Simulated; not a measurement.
According to PBEsol (plane waves, PAW), NiO in the nearly rock salt structure (R-3m) relaxes to a = 2.924 Å, c = 7.088 Å. Ni has 6 nearest neighbours from 2.06 Å (octahedral); O has 6 nearest neighbours from 2.06 Å (octahedral). Its formation energy from the elements is -58 kJ/mol-atom, with no fitted shifts.

It is gapped at this level: 0.73 eV (indirect). Electrons at the band edge weigh 0.90 mₑ (isotropic). The hole mass is 0.48, 0.94, 7.5 mₑ (principal values). The magnetic state found is antiferromagnetic.

The bulk modulus is 222 GPa. Perturbation theory gives ε∞ = 22.0 (xx = yy), 22.7 (zz). Born charges are Ni +2.32, O -2.32 e.

The cell lies within 0.08 Å of space group Fm-3m (rock salt), so the lower symmetry may be a remainder of the relaxation or due to the spin order. The cell was relaxed with PBEsol under the symmetry of its start, as lowered by the spin order. Magnetic state: antiferromagnetic, chosen from 5 collinear starts compared on coarse meshes (ties went to the first, and starts can fall back to one state), not a proven ground state. Textbook magnetic order: antiferromagnetic. No Hubbard U is applied. The references are the lowest solids computed at this level, not always the standard phases (solids in place of the gases).

Potentials: the earlier of the program's two PAW sets. The files were generated under PBE; for other functionals the program regenerates the frozen cores, and for LDA and PBEsol the local potential too.
